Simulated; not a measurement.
Input and command of a plane-wave DFT calculation:

```yaml
crystal:
  lattice:
    - [4.6765048268, 0.0, 0.0]
    - [0.0, 4.6765048268, 0.0]
    - [0.0, 0.0, 4.6765048268]
  atoms:
    - { symbol: Mn, position: [0.134, 0.134, 0.134], spin: 4.0 }
    - { symbol: Mn, position: [0.366, 0.866, 0.634], spin: 4.0 }
    - { symbol: Mn, position: [0.634, 0.366, 0.866], spin: 4.0 }
    - { symbol: Mn, position: [0.866, 0.634, 0.366], spin: 4.0 }
    - { symbol: Zn, position: [0.8445, 0.8445, 0.8445] }
    - { symbol: Zn, position: [0.6555, 0.1555, 0.3445] }
    - { symbol: Zn, position: [0.3445, 0.6555, 0.1555] }
    - { symbol: Zn, position: [0.1555, 0.3445, 0.6555] }
basis:
  ecutwfc: 420
kpoints:
  mp_grid: { grid: [4, 4, 4] }
hamiltonian:
  xc: pbe
scf:
  occupations: { method: gaussian, width: 0.1 }
  lower_state_search: "off"
output:
  forces: true
  stress: true
  eigenvalues: true
  populations: true
magnetization:
  spin_polarized: true
```

```bash
dft run input.yaml --threads 1 --pin off --max-ram 2560MiB --backend cpu --events-out ev --progress --plain --runs-dir out
```

Processor: Arm Neoverse V2, 1 thread, on a host shared with other jobs.

Problem. Estimate time, memory and problem size.

Solution. About 24 s on 1 thread of Arm Neoverse V2, on a shared host, peak memory 0.42 GiB. It solves 75 bands at 11 k points (the mesh reduced by the symmetry that the task leaves, which can be less than the crystal's) with about 2007 plane waves, in 13 SCF iterations.
